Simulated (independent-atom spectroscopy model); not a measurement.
Peak areas are calculated for a homogeneous solid (computed cross sections, dipole angular factors, TPP-2M paths, tabulated binding energies of the elements, no chemical shifts). The TPP-2M gap parameter is set to 0, which shortens the paths if the solid is an insulator. Listed are full shells bound by more than 14 eV, with kinetic energy above 150 eV and area above 1 % of the strongest (a doublet is listed only if both partners pass the cuts on binding and kinetic energy, and then whole if its stronger partner passes 1 %); Auger lines and the 2s levels of N, O and F are left out, and shallow levels are bands in real solids. Conditions: photon energy 1253.6 eV, 54.7° between source and analyser; density 3.767 g/cm³.

Question: Which composition gives this spectrum?

| binding energy (eV) | relative intensity |
| --- | --- |
| 15.3 | 5.0 |
| 16.3 | 2.6 |
| 30.5 | 2.9 |
| 66.2 | 9.1 |
| 68.0 | 4.7 |
| 110.8 | 5.0 |
| 112.0 | 34.6 |
| 113.0 | 23.7 |
| 239.1 | 42.3 |
| 248.7 | 21.6 |
| 326.7 | 16.7 |
| 685.4 | 100.0 |
| 852.7 | 41.5 |
| 870.0 | 20.7 |
| 1008.6 | 9.4 |

In this model the signal per atom, relative to the largest, is 0.510 for the peak at 239.1, 1.00 for the peak at 852.7, 0.401 for the peak at 685.4.

A. Rb₂NiF₆
B. Rb₂NiF₄
C. RbNi₂F₆
D. Rb₃NiF₆

Answer: A. Assignments: 15.3 Rb 4p3/2, 16.3 Rb 4p1/2, 30.5 Rb 4s, 66.2 Ni 3p3/2, 68.0 Ni 3p1/2, 110.8 Ni 3s, 112.0 Rb 3d5/2, 113.0 Rb 3d3/2, 239.1 Rb 3p3/2, 248.7 Rb 3p1/2, 326.7 Rb 3s, 685.4 F 1s, 852.7 Ni 2p3/2, 870.0 Ni 2p1/2, 1008.6 Ni 2s. Intensity over signal per atom gives Rb 42.3/0.510 ≈ 83, Ni 41.5/1.00 ≈ 42, F 100.0/0.401 ≈ 250, in the ratio 2 : 1 : 6.
